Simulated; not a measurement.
ZnCdO2:
Space group P3m1 (No. 156); a = 3.3805 Å, b = 3.3805 Å, c = 5.6230 Å, α = 90.00°, β = 90.00°, γ = 120.00°

```csv
atom,site,symmetry,x,y,z
Zn,1a,3m.,0.0000,0.0000,0.9965
Cd,1c,3m.,0.6667,0.3333,0.4892
O,1c,3m.,0.6667,0.3333,0.0982
O,1a,3m.,0.0000,0.0000,0.6521
```

Relaxed at zero pressure with r²SCAN in a plane-wave PAW code.

Q: The volume is lowered by 3 % and shape and atoms relax at that volume. What pressure results, and how do the axes share the change?

A: 3.8 GPa; a -1.3 %, b -1.3 %, c -0.5 %; the energy rises by 5 meV/atom.

Q: The gap sampled on the k-mesh is 0.43 eV before. And after?

A: 0.43 eV.

Q: Give the new structure.

A: 
Space group P3m1 (No. 156); a = b = 3.3372 Å, c = 5.5970 Å, α = β = 90.00°, γ = 120.00°

| atom | site | symmetry | x | y | z |
|---|---|---|---|---|---|
| Zn | 1a | 3m. | 0.0000 | 0.0000 | 0.9967 |
| Cd | 1c | 3m. | 0.6667 | 0.3333 | 0.4870 |
| O | 1c | 3m. | 0.6667 | 0.3333 | 0.0985 |
| O | 1a | 3m. | 0.0000 | 0.0000 | 0.6538 |

The phase is kept; no other phase was compared at this pressure.

The first step of the workflow began from a Materials Project structure, measured or hypothetical; the Crystallography Open Database copy checked does not list it. Whether it is the stable phase at ambient conditions was not checked. The cell was relaxed with r²SCAN under the symmetry of its start; of distortions, only those at the zone centre were tested. Scalar-relativistic: spin–orbit coupling is off unless named, which matters more the heavier the elements.

Potentials: the later of the program's two PAW sets.
